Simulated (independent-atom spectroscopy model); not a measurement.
**Ion backscattering of SmAlCu₄**

Material: SmAlCu₄, density 7.446 g/cm³ (from a DFT-relaxed cell). Calculated for a thin film: kinematic factor at the mean atomic weight, Rutherford cross section in the laboratory frame with L'Ecuyer screening, area = atoms × cross section. Energy loss, isotope splitting and nuclear resonances are left out, resolution is ideal, and atoms about as light as the ion give no peak.

Input settings:

```yaml
task: "rbs"
elements: ["Sm", "Al", "Cu"]
counts: [1, 1, 4]
density: 7.446   # g/cm^3
ion: "He"
ion_energy: 2.0   # MeV
scattering_angle: 150   # deg
```

Conditions: 2 MeV ⁴He ions, scattering angle 150°.

| energy (keV) | assignment | relative intensity | kinematic factor | cross section (b/sr) |
| --- | --- | --- | --- | --- |
| 1145 | Al | 4.3 | 0.5724 | 0.242 |
| 1581 | Cu | 87.7 | 0.7903 | 1.24 |
| 1811 | Sm | 100.0 | 0.9054 | 5.64 |

Task: How do the shares of the listed intensity compare with the atomic fractions?

Result: Sm: 52.1 % of the intensity, 16.7 % of the atoms; Cu: 45.7 % of the intensity, 66.7 % of the atoms; Al: 2.2 % of the intensity, 16.7 % of the atoms. The Rutherford cross section grows roughly as Z².
